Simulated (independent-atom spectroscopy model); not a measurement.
**Angle-resolved photoemission from 0.67 nm Ru on Si**

Simulated: angle-resolved photoelectron peak ratio of a uniform film on a substrate, with effective attenuation lengths from TPP-2M inelastic mean free paths (nominal band gaps) corrected for elastic scattering by the single-scattering albedo, Dirac-Hartree-Slater cross sections, magic-angle geometry in the dipole approximation. Angles are from the surface normal. Film Ru (11.97 g/cm³) on Si (2.33 g/cm³), photon energy 1486.7 eV, peaks Ru 3d5/2 (film) and Si 2s (substrate).

Attenuation lengths: 1.28 nm for the film peak in the film, 1.39 nm for the substrate peak in the film and 2.75 nm in the substrate.

The ratio is R = R∞·[1 − exp(−d/(L_f cos θ))]/exp(−d/(L_s cos θ)), with L_f and L_s the first two lengths and R∞ = 5.021 the ratio of the bulk signals, which holds the third.

```tsv
emission angle (°)	film/substrate ratio
0	3.32
10	3.39
20	3.59
30	3.98
40	4.67
45	5.20
50	5.93
55	6.98
```
